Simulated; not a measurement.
TiH8N2F6:
```cif
data_H8F6N2Ti
_chemical_formula_sum 'Ti1 H8 N2 F6'
_space_group_name_H-M_alt 'P-3m1'
_space_group_IT_number 164
_space_group_name_Hall '-P 3 2"'
_cell_length_a 5.88437
_cell_length_b 5.88437
_cell_length_c 4.63717
_cell_angle_alpha 90.000
_cell_angle_beta 90.000
_cell_angle_gamma 120.000
loop_
_atom_site_label
_atom_site_type_symbol
_atom_site_symmetry_multiplicity
_atom_site_Wyckoff_symbol
_atom_site_fract_x
_atom_site_fract_y
_atom_site_fract_z
_atom_site_occupancy
Ti1 Ti 1 a 0.00000 0.00000 0.00000 1
H1 H 2 d 0.33333 0.66667 0.08416 1
H2 H 6 i 0.23928 0.47856 0.38041 1
N1 N 2 d 0.33333 0.66667 0.30419 1
F1 F 6 i 0.30291 0.15146 0.22887 1
```

Relaxed at zero pressure with DFT-r²SCAN+D4 with PAW potentials.

Problem. The volume is lowered by 3 % and shape and atoms relax at that volume. What pressure results, and how do the axes share the change?

Solution. 1.2 GPa; a -1.1 %, b -1.1 %, c -0.8 %; the energy rises by 1 meV/atom.

Problem. The gap sampled on the k-mesh is 5.52 eV before. And after?

Solution. 5.53 eV.

Problem. Give the new structure.

Solution. 
Space group P-3m1 (No. 164); a = b = 5.8202 Å, c = 4.5979 Å, α = β = 90.00°, γ = 120.00°

```
atom  site  symmetry       x       y       z
----  ----  --------  ------  ------  ------
Ti      1a      -3m.  0.0000  0.0000  0.0000
H       2d       3m.  0.3333  0.6667  0.0783
H       6i       .m.  0.2384  0.4768  0.3773
N       2d       3m.  0.3333  0.6667  0.3001
F       6i       .m.  0.3059  0.1530  0.2303
```

The phase is kept; no other phase was compared at this pressure.

The workflow started from a Materials Project entry (that database holds measured and hypothetical structures alike); the Crystallography Open Database files this formula in space group No. 164, but the cells were not matched. Its standing as an ambient phase is unchecked. Symmetry was held in the r²SCAN+D4 relaxation; its stability against distortions is not shown here. No spin polarisation was allowed.

Potentials: the later of the program's two PAW sets.
